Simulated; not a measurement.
## Relaxation of AlIn3

Level of theory: DFT PBEsol, scalar-relativistic, plane waves, PAW. Run with 420 eV cutoff, 8×8×8 k-mesh, Gaussian smearing of 0.10 eV, no spin polarisation.

What was changed: 6 of 8 Al sites taken by In, cell and atoms relaxed.

Command:

```bash
dft run input.yaml --threads 1 --pin off --max-ram 2560MiB --backend cpu --events-out ev --progress --plain --runs-dir out
```

Input:

```yaml
crystal:
  lattice:
    - [0.0, 4.5134323138, -4.5134323138]
    - [4.5134323138, 4.5134323138, 0.0]
    - [4.5134323138, 0.0, -4.5134323138]
  atoms:
    - { symbol: In, position: [0.5, 0.0, 0.5] }
    - { symbol: In, position: [0.5, 0.5, 0.5] }
    - { symbol: Al, position: [0.0, 0.0, 0.5] }
    - { symbol: In, position: [0.0, 0.5, 0.5] }
    - { symbol: In, position: [0.5, 0.0, 0.0] }
    - { symbol: Al, position: [0.5, 0.5, 0.0] }
    - { symbol: In, position: [0.0, 0.0, 0.0] }
    - { symbol: In, position: [0.0, 0.5, 0.0] }
basis:
  ecutwfc: 420
kpoints:
  mp_grid: { grid: [8, 8, 8] }
hamiltonian:
  xc: pbesol
scf:
  occupations: { method: gaussian, width: 0.1 }
output:
  forces: true
  stress: true
  eigenvalues: true
  write_density: true
  write_potential: true
  elf: true
  volumetric_format: npy
relax:
  adjacent_minimum: "off"
  f_tol: 0.015
  max_steps: 60
  cell: { stress_tol: 0.15 }
```

F is the free energy. Steps run on the plane waves of an earlier cell, but the last one, and at times one on the way, on a freshly chosen basis, so a repeated geometry can differ a little in energy.

Steps:

```tsv
step	F − F(1) (eV)	largest force component (eV/Å)	V (Å³/atom)	P (GPa)
1	0.0000	0.000	22.986	0.95
2	-0.0080	0.000	23.553	-0.27
3	-0.0092	0.000	23.426	-0.01
4	-0.0101	0.000	23.426	-0.01
```

Relaxed structure:

```
CELL_PARAMETERS angstrom
0.00000 4.54204 -4.54204
4.54204 4.54204 0.00000
4.54204 0.00000 -4.54204
ATOMIC_POSITIONS crystal
In 0.50000 0.00000 0.50000
In 0.50000 0.50000 0.50000
Al 0.00000 0.00000 0.50000
In 0.00000 0.50000 0.50000
In 0.50000 0.00000 0.00000
Al 0.50000 0.50000 0.00000
In 0.00000 0.00000 0.00000
In 0.00000 0.50000 0.00000
```

The structure is cubic, space group Pm-3m (No. 221). Conventional cell: a = 4.542 Å, b = 4.542 Å, c = 4.542 Å, α = 90.00°, β = 90.00°, γ = 90.00°. In (site symmetry 4/mmm) is surrounded by 8 In at 3.21 Å and 4 Al at 3.21 Å. Al (site symmetry m-3m) has 12 In at 3.21 Å as nearest neighbours.

The run converged. The run took 99 s on 1 thread of Intel(R) Xeon(R) Platinum 8259CL CPU @ 2.50GHz (Skylake/Cascade Lake), on a shared host, peak memory 0.62 GiB.